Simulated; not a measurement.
An input:

Input:
```yaml
crystal:
  lattice:
    - [-2.9028169453, 2.9028169453, 1.5530503558]
    - [2.9028169453, -2.9028169453, 1.5530503558]
    - [2.9028169453, 2.9028169453, -1.5530503558]
  atoms:
    - { symbol: Sn, position: [0.75, 0.25, 0.5] }
    - { symbol: Sn, position: [0.0, 0.0, 0.0] }
kpoints:
  mp_grid: { grid: [15, 15, 15] }
  band_path:
    path:
      - [[0.0, 0.0, 0.0], [0.0, 0.0, 0.5], [-0.5, 0.5, 0.5], [0.0, 0.0, 0.0], [0.3215602393, 0.3215602393, -0.3215602393]]  # Γ-X-M-Γ-Z
      - [[-0.3215602393, 0.6784397607, 0.3215602393], [-0.5, 0.5, 0.5]]  # Z_0-M
      - [[0.0, 0.0, 0.5], [0.25, 0.25, 0.25], [0.0, 0.5, 0.0], [0.0, 0.0, 0.0]]  # X-P-N-Γ
    npoints: 14
basis: { xc_grid: 2 }
hamiltonian:
  xc: lda
  pseudopotentials: { kind: paw }
scf:
  n_extra_bands: 8
  convergence: { dr2_threshold: 0.0000000001 }
  occupations: { method: gaussian, width: 0.1 }
checkpoint: { write: metal.run }
output:
  forces: true
  stress: true
  eigenvalues: true
  cutoff_correction: 700 eV
  dos:
    e_range: [-15.0, 12.0]
    de: 0.05
    nscf_kmesh: { grid: [23, 23, 23] }
    projected: { site_lists: { cell: [Sn] } }
```

Q: How many symmetry operations and irreducible k-points will the run report?

A: 16 operations, 288 of 3375 k-points.

Q: With a cutoff of 420 eV, how many plane waves at Γ?

A: 1037.

It took about 50 core-seconds (a rough figure) on shared server cores.

Space group I4_1/amd (β-Sn type). The LDA relaxation kept the symmetry of its start. Scalar-relativistic: spin–orbit coupling is off unless named, which matters more the heavier the elements.

Potentials: the later of the program's two PAW sets.

The program is a plane-wave DFT code.
